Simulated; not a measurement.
A plane-wave DFT run (scalar-relativistic PAW potentials unless the input names others): input and command.

```yaml
crystal:
  lattice:
    - [3.6474, 0.0, 0.0]
    - [0.0, 3.6474, 0.0]
    - [0.0, 0.0, 3.6474]
  atoms:
    - { symbol: Bi, position: [0.0, 0.0, 0.0], spin: 2.0 }
    - { symbol: As, position: [0.5, 0.5, 0.5] }
basis:
  ecutwfc: 420
kpoints:
  mp_grid: { grid: [12, 12, 12] }
hamiltonian:
  xc: lda
scf:
  occupations: { method: fermi_dirac, width: 0.15 }
  max_iter: 60
output:
  forces: true
  eigenvalues: true
  stress: true
```

```bash
dft run input.yaml --threads 1 --pin off --max-ram 1228MiB --backend cpu --events-out ev --progress --plain --runs-dir out
```

Question: What will the program do with this input?

Answer: The program refuses it, because of a moment without spin polarisation (crystal.atoms[0].spin: not typed → 2.0). Without that key it is accepted.

Abridged log:
```
Error: inconsistent input (magnetization.spin_polarized): false but per-atom `spin:`, `per_species`, `initial_magnetization`, `magnetic_field`, or `spin_locking` is set
```